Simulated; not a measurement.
**Is this CdS₂ stable against decomposition?**

Method: DFT PBE, scalar-relativistic, plane waves, PAW. All cells share a 420 eV cutoff and Γ-centred k meshes spaced at most about 0.3 Å⁻¹ (about 0.25 or finer for metals, 2π included). No spin polarisation.

Formation energies are uncorrected and refer to the elements' standard structures at the same level.

Temperature and zero-point effects are left out. The reference form of S is held partly by dispersion forces, which this level lacks.

The competitors are the elements and 2 reference phases of this chemical system (from databases or known types: CdS, CdS2), relaxed at the same level; other known phases may be missing.

The candidate was reached from: random cell.

Space group R-3m:H (No. 166). a = 6.844 Å, b = 6.844 Å, c = 9.272 Å, α = 90.00°, β = 90.00°, γ = 120.00°
```csv
atom,site,symmetry,x,y,z
Cd,6c,3m,0.3333,0.6667,0.5216
S,9e,.2/m,0.1667,0.3333,0.3333
S,3b,-3m,0.3333,0.6667,0.1667
```

**Question.** Into what would it decompose?

**Answer.** Its formation energy is 0.180 eV/atom. The lowest competing mixture at this composition is this:

```csv
phase,space group,source,share of atoms,ΔE_f (eV/atom)
S,-,element,0.3333,-0.0011
CdS,P6_3mc (No. 186),COD,0.6667,-0.660
```

The lowest database cell of S (-0.0011) lies slightly below the reference, hence the non-zero entry.

The mixture lies at -0.440 eV/atom, and the candidate lies 0.62 eV/atom above it. The candidate matches no cell in the subsets of the Crystallography Open Database and the Materials Project at hand. The margin is far too high for a likely synthesis.
